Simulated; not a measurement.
An input:

Input:
```yaml
crystal:
  lattice:
    - [3.0805350031, 0.0, 0.0]
    - [0.0, 3.0805350031, 0.0]
    - [0.0, 0.0, 3.0805350031]
  atoms:
    - { symbol: Os, position: [0.0, 0.0, 0.0] }
    - { symbol: Ti, position: [0.5, 0.5, 0.5] }
kpoints:
  mp_grid: { grid: [13, 13, 13] }
hamiltonian:
  xc: r2scan
  pseudopotentials: { kind: paw }
scf:
  occupations: { method: gaussian, width: 0.1 }
relax:
  f_tol: 0.01
  max_steps: 60
  cell: { stress_tol: 0.015 }
output: { eigenvalues: true }
```

Task: How many symmetry operations and irreducible k-points will the run report?

Result: 48 operations, 84 of 2197 k-points.

Task: With a cutoff of 500 eV, how many plane waves at Γ?

Result: 739.

It took about 18 core-seconds (a rough figure) on shared server cores.

Space group Pm-3m (CsCl type). The workflow started from an entry of the Crystallography Open Database (COD). Its standing as an ambient phase is unchecked. The r²SCAN relaxation kept the symmetry of its start; its stability against distortions is not shown here. The run is not spin-polarised. Scalar-relativistic: spin–orbit coupling is off unless named, which matters more the heavier the elements.

Potentials: the later of the program's two PAW sets.

The program is a plane-wave DFT code.
